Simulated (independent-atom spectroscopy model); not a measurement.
Simulated ion backscattering from a thin film (Rutherford cross sections with L'Ecuyer screening, mean atomic weights, no energy loss or resonances); ideal resolution, and atoms about as light as the ion give no peak. Conditions: 1 MeV ⁴He ions, scattering angle 150°.

**Question.** Which composition gives this spectrum?

```csv
energy (keV),relative intensity
233,0.68
863,100.0
899,59.6
```

In this model the signal per atom, relative to the largest, is 0.00568 for the peak at 233, 0.560 for the peak at 863, 1.00 for the peak at 899.

A. PrB₂Ru₂
B. Pr₂B₃Ru₄
C. PrB₂Ru₃
D. Pr₂B₂Ru₃

**Answer.** C. Assignments: 233 B, 863 Ru, 899 Pr. Intensity over signal per atom gives B 0.68/0.00568 ≈ 120, Ru 100.0/0.560 ≈ 180, Pr 59.6/1.00 ≈ 60, in the ratio 2 : 3 : 1.
